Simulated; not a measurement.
TiCo2:
```yaml
crystal:
  lattice:
    - [0.00000, 3.34366, 3.34366]
    - [3.34366, 0.00000, 3.34366]
    - [3.34366, 3.34366, 0.00000]
  atoms:
    - { symbol: Co, position: [0.12500, 0.12500, 0.12500] }
    - { symbol: Co, position: [0.62500, 0.12500, 0.12500] }
    - { symbol: Co, position: [0.12500, 0.12500, 0.62500] }
    - { symbol: Co, position: [0.12500, 0.62500, 0.12500] }
    - { symbol: Ti, position: [0.50000, 0.50000, 0.50000] }
    - { symbol: Ti, position: [0.75000, 0.75000, 0.75000] }
```
The run is spin-polarised; directions of the spins, atom by atom: ↑ ↑ ↑ ↑ ↓ ↓.

Relaxed with r²SCAN. Special points in fractions of this cell's reciprocal vectors: Γ (0.000, 0.000, 0.000); X (0.500, 0.000, 0.500); U (0.625, 0.250, 0.625); K (0.375, 0.375, 0.750); L (0.500, 0.500, 0.500); W (0.500, 0.250, 0.750).

List the band energies nearest the Fermi level at these points for the unnamed program at the r²SCAN level (PAW).

In eV from the Fermi level; about four levels below and three above (degenerate sets whole), none deeper than 8.9 eV; points with the same levels are listed once.

```csv
k,below,above
Γ ↑,-0.78 -0.78 -0.78 -0.73 -0.73 -0.73,0.89 0.89 0.89
X ↑,-1.97 -1.97 -0.72 -0.72,0.78 0.78 1.12 1.12
U ↑,-2.23 -2.22 -1.77 -1.14 -0.34,0.48 0.74 0.90
L ↑,-2.36 -2.36 -2.02 -2.02 -0.78,0.17 0.17 0.49 0.49
W ↑,-1.82 -1.82 -0.93 -0.93,0.75 0.75 0.76 0.76
Γ ↓,-1.47 -1.47 -1.47 -0.66 -0.66 -0.66,0.09 0.09 0.09
X ↓,-1.65 -1.65 -0.22 -0.22,0.18 0.18 0.41 0.41
U ↓,-1.41 -1.21 -0.54 -0.43,0.40 0.50 0.52
L ↓,-0.38 -0.38 -0.06 -0.06,0.03 0.34 0.34
W ↓,-1.44 -1.44 -0.59 -0.59,0.58 0.58 0.63 0.63
```

Space group Fd-3m (cubic Laves (MgCu2 type)). The workflow started from an entry of the Crystallography Open Database (COD). Whether it is the stable phase at ambient conditions was not checked. The cell was relaxed with r²SCAN under the symmetry of its start, which this spin order keeps; whether a distortion lowers the energy is not shown. Spin order of the final state: ferrimagnetic. All 3 collinear starts tried on coarse meshes ended in this state, so no other order was compared with it, and it is not a proven ground state. Other orbital occupations within this spin state were not tried.

Potentials: the later of the program's two PAW sets.
